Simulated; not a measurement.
Q: ZrMo₂ (cubic Laves (MgCu2 type), Fd-3m) is relaxed with PBE (plane waves, PAW). What lattice parameters of the conventional cell result?

A: a = 7.611 Å.

The workflow started from an entry of the Crystallography Open Database (COD). Its standing as an ambient phase is unchecked. The PBE relaxation kept the symmetry of its start; whether a distortion lowers the energy is not shown. The run is not spin-polarised.

Potentials: the later of the program's two PAW sets.
